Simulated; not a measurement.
A starting guess for InAs:

```yaml
crystal:
  lattice:
    - [-2.15526, 2.15526, 3.01148]
    - [2.15526, -2.15526, 3.01148]
    - [2.15526, 2.15526, -3.01148]
  atoms:
    - { symbol: In, position: [0.00000, 0.00000, 0.00000] }
    - { symbol: As, position: [0.25000, 0.75000, 0.50000] }
```

Problem. What pressure does the unnamed program at the PBE level (PAW) find here?

Solution. 3.1 GPa.

Problem. Cell and atoms are relaxed under the start's symmetry. What changes?

Solution. The volume grows by 5.8 % and the energy changes by -15 meV/atom; space group F-43m (from I-4m2). Structure at the end of this first relaxation, on an 8×8×8 k-mesh:
```yaml
crystal:
  lattice:
    - [-2.18770, 2.18770, 3.09314]
    - [2.18770, -2.18770, 3.09314]
    - [2.18770, 2.18770, -3.09314]
  atoms:
    - { symbol: In, position: [0.00000, 0.00000, 0.00000] }
    - { symbol: As, position: [0.25000, 0.75000, 0.50000] }
```

The PBE relaxation kept the symmetry operations of its tetragonal start, and the cell became cubic (zincblende) within a small tolerance.

Potentials: the earlier of the program's two PAW sets.
